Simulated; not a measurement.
Clean, relaxed (010) surface of TiAl₂, space group Cmmm (No. 65) (top face towards +c; atoms held fixed, by place in the list: 1, 2, 3, 4):

```
CELL_PARAMETERS angstrom
3.93327 0.00000 0.00000
0.00000 4.00775 0.00000
0.00000 0.00000 25.35836
ATOMIC_POSITIONS crystal
Ti 0.50000 0.00000 0.33520
Al 0.00000 0.50000 0.34329
Al 0.50000 0.50000 0.41716
Ti 0.00000 0.00000 0.42525
Al 0.50000 0.00000 0.50130
Al 0.00000 0.50000 0.50115
Ti 0.00000 0.00000 0.57751
Al 0.50000 0.50000 0.58541
Al 0.00000 0.50000 0.66061
Ti 0.50000 0.00000 0.66128
```

Theory: DFT PBE, scalar-relativistic, plane waves, PAW. Cutoff 420 eV; k points 7×7×1 on the computed 10-atom cell (Γ-centred); Gaussian smearing, width 0.10 eV; no spin polarisation. A dipole correction removes the field between periodic images along c.

E_ads counts from the clean slab and the free adsorbate (spin-polarised where it has unpaired electrons); negative means bound. With the adsorbate the cell is lengthened along c to keep the vacuum.

(1) F (atom) is put at the top (Ti) at (0.50, 0.00) site, one adsorbate per 15.8 Å². What structure does it relax to?

Each end is the local minimum or symmetric point that its start leads to.

Spin polarisation was left out, and a magnetic state may lie lower.

## Answers

(1) E_ads = -5.54 eV. Contacts: F–Ti 1.77 Å.

```
CELL_PARAMETERS angstrom
3.93327 0.00000 0.00000
0.00000 4.00775 0.00000
0.00000 0.00000 27.35836
ATOMIC_POSITIONS crystal
Ti 0.50000 0.00000 0.31069
Al 0.00000 0.50000 0.31819
Al 0.50000 0.50000 0.38666
Ti 0.00000 0.00000 0.39416
Al 0.50000 0.00000 0.46487
Al 0.00000 0.50000 0.46461
Ti 0.00000 0.00000 0.53408
Al 0.50000 0.50000 0.54319
Al 0.00000 0.50000 0.60807
Ti 0.50000 0.00000 0.62447
F 0.50000 0.00000 0.68902
```

Wall times, where recorded: PBE relaxation (4 runs, 10 to 11 atoms), 74 s to 3.3 min each on 2 threads; PBE cell relaxation (6 atoms), 4.3 min on one thread; PBE single point, 8 min on one thread. They ran on various Arm Neoverse and Intel Xeon processors (where recorded). This isn't a like-for-like benchmark. Some hosts were shared with other jobs. The program was a development build.
